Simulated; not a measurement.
**Stress against strain in Cu**

```
CELL_PARAMETERS angstrom
0.00000 1.80750 1.80750
1.80750 0.00000 1.80750
1.80750 1.80750 0.00000
ATOMIC_POSITIONS crystal
Cu 0.00000 0.00000 0.00000
```

The cell comes from COD entry 5000216, which wasn't checked; take it as a given geometry.

Method: DFT, PBEsol, all-electron LAPW, scalar-relativistic.

Settings: a Γ-centred 19×19×19 k mesh, Fermi–Dirac smearing of 0.08 eV, basis error target 0.25 meV/atom, no spin polarisation.

The strain is applied along the Cartesian axes of the cell as listed (the other components stay zero). Fractional coordinates are held (clamped ions).

σ is the change of stress from the unstrained cell, whose pressure is -6.54 GPa (positive in compression); in σ tension is positive, so slopes are stress–strain coefficients at that pressure. In a metal the k mesh adds noise.

Only quantities that a quadratic follows smoothly over the whole series are listed; rougher ones are left out.

```csv
εxx = εyy,σzz (GPa),σxx (GPa)
-0.0300,-8.24,-10.40
-0.0200,-5.23,-6.49
-0.0100,-2.50,-3.03
0.0000,0.00,0.00
0.0100,2.28,2.66
0.0300,6.11,7.08
```

Fit the series and read off the stiffness at zero strain.

Least-squares fits y = p0 + p1 x + p2 x² to the rows give σzz (GPa): p1 = 239, p2 = -1200; σxx (GPa): p1 = 290, p2 = -1800. So 2 C12 = 239 GPa and C11 + C12 = 290 GPa.

One run, at εxx = εyy = 0.0200, is withheld. Predict its row.

The fits give 4.31, 5.08; the run gave 4.31, 5.01.

Timing: 7 timed runs behind this took 24 to 56 s of wall time each (median 29 s), on one thread of Arm Neoverse V1 or Intel Xeon 6975P-C (Granite Rapids). Launch command: `dft run input.yaml --threads 1 --pin off --max-ram 3072MiB --backend cpu --events-out ev --progress --plain --runs-dir out`. The hosts were shared with other jobs. The program was a development build.
